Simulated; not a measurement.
Values for one crystal, relaxed and computed with r²SCAN (plane waves, PAW); other levels are named.

- Volume per atom = 9.95 Å³
- Band gap = 1.58 eV (indirect)
- Hole effective mass with spin–orbit coupling = 0.32, 0.98, 1.5 mₑ (principal values)
- Elastic constants (relaxed ions, GPa) = C11 = 456, C12 = 135, C13 = 99.5, C14 = -13.3, C33 = 444, C44 = 47.2
- Debye temperature from the elastic constants = 583 K
- Hill bulk and shear moduli = 225 and 100.0 GPa
- Valence-band maximum = on the Γ–S0 line, 58 % of the way from Γ (k = 0.000, 0.198, -0.198 in fractions of the reciprocal vectors)

Problem. Which of these materials gives this?
A) SiO2, P6_222 (Si on 3c, O on 6j)
B) BN, P6_222 (B on 3d, N on 3c)
C) CdHgSe2, P-4m2 (Cd on 1c, Hg on 1a, Se on 2g)
D) CdSiN2, R-3m (Cd on 3a, Si on 3b, N on 6c)

Solution. D, CdSiN2, R-3m (Cd on 3a, Si on 3b, N on 6c)

The start of the workflow was typed in or built on a structure type; neither database checked (COD, Materials Project) lists it. Its standing as an ambient phase is unchecked. Symmetry was held in the r²SCAN relaxation; its stability against distortions is not shown here. Scalar-relativistic: spin–orbit coupling is off unless named, which matters more the heavier the elements.

Potentials: the later of the program's two PAW sets.
